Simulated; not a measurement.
HfSO:
```
HfSO
1.0
    5.68103     0.00000     0.00000
    0.00000     5.68103     0.00000
    0.00000     0.00000     5.68103
Hf S O
4 4 4
Cartesian
  3.86279   4.65876   1.02227
  4.65876   1.02227   3.86279
  1.02227   3.86279   4.65876
  1.81824   1.81824   1.81824
  5.21974   2.37923   0.46129
  3.30180   3.30180   3.30180
  2.37923   0.46129   5.21974
  0.46129   5.21974   2.37923
  2.29971   3.38132   0.54081
  0.54081   2.29971   3.38132
  5.14022   5.14022   5.14022
  3.38132   0.54081   2.29971
```

Relaxed with r²SCAN. Special points in fractions of this cell's reciprocal vectors: Γ (0.000, 0.000, 0.000); X (0.000, 0.500, 0.000); M (0.500, 0.500, 0.000); R (0.500, 0.500, 0.500); X1 (0.500, 0.000, 0.000).

List the band energies nearest the valence-band maximum at these points for r²SCAN with spin–orbit coupling in a plane-wave PAW code.

In eV from the valence-band maximum; about four levels below and three above (degenerate sets whole), none deeper than 8.9 eV; points with the same levels are listed once.

```tsv
k	below	above
Γ	0.00 0.00 0.00 0.00	4.06 4.06 4.07 4.07 4.07 4.07
X	-0.49 -0.49 -0.48 -0.48	3.89 3.89 3.96 3.96
M	-0.75 -0.75 -0.75 -0.75	3.77 3.77 3.77 3.77
R	-0.76 -0.76 -0.76 -0.76 -0.76 -0.76	3.32 3.32 3.32 3.32 3.32 3.32
```

Space group P2_13. The first step of the workflow began from a Materials Project structure, measured or hypothetical; the Crystallography Open Database copy checked does not list it. Whether it is the stable phase at ambient conditions was not checked. The r²SCAN relaxation kept the symmetry of its start; its stability against distortions is not shown here. The run is not spin-polarised.

Potentials: the earlier of the program's two PAW sets.
